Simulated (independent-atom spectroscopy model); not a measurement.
## X-ray reflectivity of GaAs / Ru / Pd / TiN / MgO

Simulated: specular X-ray reflectivity by Parratt recursion with Névot-Croce roughness and Henke factors; no beam divergence or background; θ is the grazing angle of incidence, not 2θ. Photon energy 8047.8 eV; layers from the top.

```csv
layer,density (g/cm³),thickness (nm),roughness of its top (nm)
GaAs,5.21,47.9,0.88
Ru,11.13,3.98,0.45
Pd,10.68,2.04,0.43
TiN,4.61,42.7,0.68
MgO,3.58,substrate,0.86
```

```
θ (°)  log₁₀ R
 0.06    -0.01
 0.07    -0.01
 0.08    -0.01
 0.09    -0.01
  0.1    -0.01
 0.11    -0.01
 0.12    -0.01
 0.13    -0.01
 0.14    -0.01
 0.15    -0.02
 0.16    -0.02
 0.17    -0.02
 0.18    -0.02
 0.19    -0.02
  0.2    -0.02
 0.21    -0.03
 0.22    -0.03
 0.23    -0.03
 0.24    -0.03
 0.25    -0.04
 0.26    -0.04
 0.27    -0.05
 0.28    -0.06
 0.29    -0.08
  0.3    -0.12
 0.31    -0.30
 0.32    -0.66
 0.33    -0.30
 0.34    -0.58
 0.35    -1.67
 0.36    -0.52
 0.37    -0.38
 0.38    -0.49
 0.39    -0.90
  0.4    -1.07
 0.41    -0.68
 0.42    -0.54
 0.43    -0.56
 0.44    -0.74
 0.45    -1.06
 0.46    -1.11
 0.47    -0.88
 0.48    -0.76
 0.49    -0.76
  0.5    -0.88
 0.51    -1.11
 0.52    -1.34
 0.53    -1.27
 0.54    -1.10
 0.55    -1.03
 0.56    -1.06
 0.57    -1.19
 0.58    -1.42
 0.59    -1.66
  0.6    -1.65
 0.61    -1.48
 0.62    -1.38
 0.63    -1.40
 0.64    -1.51
 0.65    -1.72
```

The reflectivity stays below one half from 0.32° on. Away from its ends the grid shows 6 minima deeper than 0.02 in log₁₀ R, and log₁₀ R is -1.7 at 0.65°.
